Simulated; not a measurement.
According to PBE in a plane-wave PAW code, ScSiO in the tetragonal phase (P4/nmm; Sc on 2c, Si on 2a, O on 2c) relaxes to a = 3.263 Å, c = 7.540 Å. Its formation energy from the elements is -1.86 eV/atom, with no fitted shifts.

Electronic character: metallic (no gap).

An equation-of-state fit gives a bulk modulus of 125 GPa.

The start of the workflow was typed in or built on a structure type; neither database checked (COD, Materials Project) lists it. Whether it is the stable phase at ambient conditions was not checked. The PBE relaxation kept the symmetry of its start; whether a distortion lowers the energy is not shown. The run is not spin-polarised. The references are the lowest solids computed at this level, not always the standard phases (solids in place of the gases).

Potentials: the earlier of the program's two PAW sets.
